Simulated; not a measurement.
# rocksalt-structured ThB

Level of theory: DFT, r²SCAN, scalar-relativistic, no spin polarisation; plane waves to 500 eV with PAW datasets, 10×10×10 k-mesh, Gaussian smearing of 0.05 eV. The datasets are the program's generated set soft_2.

```cif
data_structure
_symmetry_space_group_name_H-M 'P 1'
_symmetry_Int_Tables_number 1
_cell_length_a 3.9042
_cell_length_b 3.9042
_cell_length_c 3.9042
_cell_angle_alpha 60.000
_cell_angle_beta 60.000
_cell_angle_gamma 60.000
_cell_volume 42.08
loop_
_atom_site_label
_atom_site_type_symbol
_atom_site_fract_x
_atom_site_fract_y
_atom_site_fract_z
_atom_site_occupancy
Th1 Th 0.50000 0.50000 0.50000 1
B1 B 0.00000 0.00000 0.00000 1
```

This is a trial structure made by placing the elements on a prototype's sites, so it needn't be the stable form.

Cell and atoms are those of this level's equilibrium.

Path: Γ–X–U | K–Γ–L–W–X, with Γ = (0.000, 0.000, 0.000), X = (0.500, 0.000, 0.500), U = (0.625, 0.250, 0.625), K = (0.375, 0.375, 0.750), L = (0.500, 0.500, 0.500), W = (0.500, 0.250, 0.750) in reciprocal vectors of the calculation's cell.

**Question.** Is it a metal or an insulator, and if it has a gap, where are the band edges on this path?

**Answer.** A metal: bands cross the Fermi level.

Levels between -4 and 4 eV from the Fermi level at the path's named points:
```tsv
point	below E_F (eV)	above E_F (eV)
Γ		0.53 0.53 0.53 2.00 2.00 2.00 2.29 3.96 3.96
X	-0.83	0.95 0.95 1.20 3.33 3.53 3.74 3.74
U and K	-1.14 -0.08	0.56 1.21 3.15 3.24 3.69 3.82
L	-3.96 -3.46 -1.36 -1.36	2.58 3.06 3.06 3.98 3.98
W	-1.38	0.09 0.09 2.31 2.31 3.58 3.58 3.91
```

The calculation's cell holds 15 valence electrons, an odd number. Without magnetic order each band takes two, so one stays part-filled and the crystal must be a metal. (Only strong correlation, outside this picture, could make a Mott insulator of it.)

These numbers lack spin–orbit coupling. Spin polarisation wasn't tried.

Time and hardware: the r2SCAN single point behind this (2 atoms in its input) needed 16 s (wall time) on 2 threads (processor not recorded). The program was a development build.
